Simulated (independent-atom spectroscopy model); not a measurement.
Model calculation of the angle-resolved photoelectron peak ratio of a uniform film on a substrate, with effective attenuation lengths from TPP-2M inelastic mean free paths (nominal band gaps) corrected for elastic scattering by the single-scattering albedo, Dirac-Hartree-Slater cross sections, magic-angle geometry in the dipole approximation. Angles are from the surface normal. Film MoSe₂ (6.14 g/cm³) on GaAs (5.32 g/cm³), photon energy 1486.7 eV, peaks Mo 3p3/2 (film) and Ga 2p3/2 (substrate).

Attenuation lengths: 1.73 nm for the film peak in the film, 0.745 nm for the substrate peak in the film and 0.826 nm in the substrate.

Task: The model is R = R∞·[1 − exp(−d/(L_f cos θ))]/exp(−d/(L_s cos θ)), with L_f and L_s the lengths of the film and substrate peaks in the film, and R∞ = 0.3878 the ratio of the two bulk signals. How thick is the film?

```csv
emission angle (°),film/substrate ratio
0,13.3
10,14.2
20,17.4
30,25.1
40,46.0
45,70.7
50,123
55,255
```

Result: d = 2.8 nm. At normal emission 1 − exp(−d/L_f) = 0.802 and exp(−d/L_s) = 0.0234, which gives R ≈ 13.3.
